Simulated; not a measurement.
The relaxed structure here is a generated cell of Sn: the first start was made by placing the elements on the sites of a structure type, and the end was not matched to a known phase here, so it may be hypothetical. Known forms of Sn include space group No. 141, 227.

One starting cell of Sn (a generated trial cell of Sn in the AFLOW prototype A_hP6_194_h (as in C)) was relaxed twice with the program (plane waves, PAW, scalar-relativistic): with PBEsol at 420 eV and with PBE at 420 eV. The PBEsol result:

```
CELL_PARAMETERS angstrom
      8.43739     0.00000     0.00000
     -4.21870     7.30699     0.00000
      0.00000     0.00000     4.69842
ATOMIC_POSITIONS crystal
  Sn 0.44729 0.89458 0.25000
  Sn 0.55271 0.44729 0.75000
  Sn 0.10542 0.55271 0.25000
  Sn 0.55271 0.10542 0.75000
  Sn 0.44729 0.55271 0.25000
  Sn 0.89458 0.44729 0.75000
```

```json
[
 {"quantity": "space group", "PBEsol": "P6₃/mmc", "PBE": "P6₃/mmc"},
 {"quantity": "volume (Å³/atom)", "PBEsol": "48.28", "PBE": "?"},
 {"quantity": "a (Å)", "PBEsol": "8.437", "PBE": "?"},
 {"quantity": "c (Å)", "PBEsol": "4.698", "PBE": "?"},
 {"quantity": "gap (eV, no spin-orbit coupling)", "PBEsol": "0.00", "PBE": "?"}
]
```

**Question.** Fill in the PBE column.

**Answer.** 
- volume (Å³/atom), PBE: 50.89
- a (Å), PBE: 8.586
- c (Å), PBE: 4.783
- gap (eV, no spin-orbit coupling), PBE: 0.00

Both levels end in the same structure; PBE's volume is 5.4 % larger. Neither column is exact.

No spin polarisation in the result.

The run could not lose the symmetry of its start: the end is stationary, and may be a saddle point rather than a minimum.

The program is a code for electronic structure.
